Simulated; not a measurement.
YbTl₃:
```xyz
4
Lattice="4.7649 0.0000 0.0000 0.0000 4.7649 0.0000 0.0000 0.0000 4.7649" Properties=species:S:1:pos:R:3 pbc="T T T"
Tl     0.0000     2.3824     2.3824
Tl     2.3824     0.0000     2.3824
Tl     2.3824     2.3824     0.0000
Yb     0.0000     0.0000     0.0000
```

Relaxed with r²SCAN. Special points in fractions of this cell's reciprocal vectors: Γ (0.000, 0.000, 0.000); X (0.000, 0.500, 0.000); M (0.500, 0.500, 0.000); R (0.500, 0.500, 0.500).

List the band energies nearest the Fermi level at these points for DFT-r²SCAN with PAW potentials.

In eV from the Fermi level; about four levels below and three above (degenerate sets whole), none deeper than 8.9 eV; points with the same levels are listed once.

```tsv
k	below	above
Γ	-0.48 -0.48 -0.48 -0.38 -0.38 -0.38	3.23 3.81 3.81 3.81
X	-0.44 -0.44 -0.36 -0.03	1.13 1.86 1.86
M	-0.45 -0.45 -0.45 -0.42	0.52 0.52 1.25
R	-0.46 -0.44 -0.44 -0.44	2.06 4.67 4.67
```

Space group Pm-3m (Cu3Au type). The workflow started from an entry of the Crystallography Open Database (COD). Its standing as an ambient phase is unchecked. The cell was relaxed with r²SCAN under the symmetry of its start; its stability against distortions is not shown here. The workflow began spin-polarised and lost its moments. The 4f shell is in the valence and comes out nearly full (about 13.8 electrons), as in non-magnetic divalent Yb. No Hubbard U is applied. The Fermi level used here is from a 9×9×9 k-mesh (12.06 eV on the program's own scale); a 13×13×13 mesh puts it at 12.00 eV, so the X level at -0.03 eV can fall on either side of it. Scalar-relativistic: spin–orbit coupling is off unless named, which matters more the heavier the elements.

Potentials: the later of the program's two PAW sets.
